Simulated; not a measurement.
The relaxed structure here is a generated cell of BAs: the first start was made by placing the elements on the sites of a structure type, and the end was not matched to a known phase here, so it may be hypothetical. Known forms of BAs include space group No. 216.

The end point of a relaxation of BAs. Space group P4₂/mmc (No. 131). Method: PBE (plane waves to 420 eV, PAW, scalar-relativistic).

```xyz
4
Lattice="3.1744 0.0000 0.0000 0.0000 3.1744 0.0000 0.0000 0.0000 5.7434" Properties=species:S:1:pos:R:3 pbc="T T T"
B      0.0000     1.5872     0.0000
B      1.5872     0.0000     2.8717
As     0.0000     0.0000     1.4359
As     0.0000     0.0000     4.3076
```

For BAs, the volume per atom is 14.47 Å³, the band gap is no gap (metallic) and the density of states at the Fermi level is about 0.35 states/eV/atom (0.05 eV Fermi–Dirac broadening, 15×15×8 k-mesh). The shortest distances is As–B 2.14 Å; As–As 2.87 Å; B–B 3.17 Å and the k-mesh is 15×15×8.

No spin polarisation in the result.

The run could not lose the symmetry of its start: the end is stationary, and may be a saddle point rather than a minimum.

All atoms sit on sites fixed by symmetry, so only the cell could relax.
